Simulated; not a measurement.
**Formation energy of PaCu in the CsCl-type structure**

Level of theory: DFT, r²SCAN, scalar-relativistic, collinear spin; plane waves to 500 eV with PAW datasets, 10×10×10 k-mesh, Gaussian smearing of 0.05 eV. The datasets are the program's generated set soft_2.

This is a trial structure made by placing the elements on a prototype's sites, so it needn't be the stable form.

It takes space group Pm-3m (No. 221, cubic). The conventional cell has a = 3.401 Å, b = 3.401 Å, c = 3.401 Å, α = 90.00°, β = 90.00°, γ = 90.00°. Pa (site symmetry m-3m) is surrounded by 8 Cu at 2.94 Å. Around Cu (site symmetry m-3m) lie 8 Pa at 2.94 Å. (Shells end 15 % past the nearest neighbour.)

The elements were computed in their standard states with the same datasets, cutoff and functional (metals past bismuth relaxed, though not below 94.5 % of their measured volumes, the rest of the way estimated from pressure and bulk modulus). The compound's run is ferromagnetic, with site spin moments Pa -0.55 μB. Total energies depend on the potentials used, so only differences within one code and one set of settings carry meaning.

Energy of the relaxed cell (2 atoms, smearing extrapolated to zero): -20288.303 eV. Elements, in eV/atom: Pa -13657.573, Cu -6631.239.

What is the formation energy?

[-20288.303 − (1 × -13657.573 + 1 × -6631.239)] / 2 = 0.25 eV/atom, or 25 kJ per mole of atoms.

The value is for 0 K, without zero-point energy. A positive value means that this structure is unstable even against the elements at this level.

The equation of state at this level isn't smooth, a sign that the magnetic state shifts with volume and isn't converged in the mesh. Spin–orbit coupling, which matters for such heavy elements, is left out. The run wasn't fully tested for a lower electronic state. Site moments are of spin, integrated over atomic spheres.

Time and hardware: 6 of the runs behind this (inputs of 2 atoms) needed 11 to 85 s of wall time each (median 14 s), on 2 threads (processor not recorded). The program was a development build.
